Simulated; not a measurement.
NiTe2 (CdI2 type, space group No. 164) is relaxed with plane-wave PAW r²SCAN+D4. What lattice parameters of the conventional cell result?

a = 3.847 Å, c = 5.322 Å.

Give the free coordinates with the occupied sites.

In one choice of origin and axes:

```csv
atom,site,symmetry,x,y,z
Ni,1a,-3m.,0.0000,0.0000,0.0000
Te,2d,3m.,0.3333,0.6667,0.2448
```

Is it a metal or does it have a gap at this level?

No gap at this level.

Space group P-3m1 (CdI2 type). The workflow started from an entry of the Crystallography Open Database (COD). Its standing as an ambient phase is unchecked. Symmetry was held in the r²SCAN+D4 relaxation; whether a distortion lowers the energy is not shown. The workflow began spin-polarised and lost its moments. The cell computed holds one magnetic atom, so no antiferromagnetic order was within reach. Spin–orbit coupling is left out wherever it is not named.

Potentials: the later of the program's two PAW sets.
